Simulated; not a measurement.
BeS:
```
CELL_PARAMETERS angstrom
      0.00000     2.42642     2.42642
      2.42642     0.00000     2.42642
      2.42642     2.42642     0.00000
ATOMIC_POSITIONS crystal
  S  0.75000 0.75000 0.75000
  Be 0.00000 0.00000 0.00000
```

Relaxed with HSE06. Special points in fractions of this cell's reciprocal vectors: Γ (0.000, 0.000, 0.000); X (0.500, 0.000, 0.500); U (0.625, 0.250, 0.625); K (0.375, 0.375, 0.750); L (0.500, 0.500, 0.500); W (0.500, 0.250, 0.750).

Task: List the band energies nearest the valence-band maximum at these points for the unnamed program at the HSE06 level (PAW).

Result: In eV from the valence-band maximum; about four levels below and three above (degenerate sets whole), none deeper than 8.9 eV; … stands for higher levels left out; points with the same levels are listed once.

```tsv
k	below	above
Γ	0.00 0.00 0.00	6.87 6.87 6.87
X	-5.53 -2.87 -2.87	4.06 5.97 …
U	-5.02 -4.44 -2.38	5.38 8.72 12.07
L	-6.34 -1.12 -1.12	6.60 7.77 7.77
W	-4.70 -4.20 -3.59	7.56 9.31 9.81
```

Space group F-43m (zinc blende). Symmetry was held in the HSE06 relaxation. The hybrid was solved on a coarse mesh, the path and, where they were found, the r²SCAN edge points; its band edges are the extreme levels among these.

Potentials: the later of the program's two PAW sets.
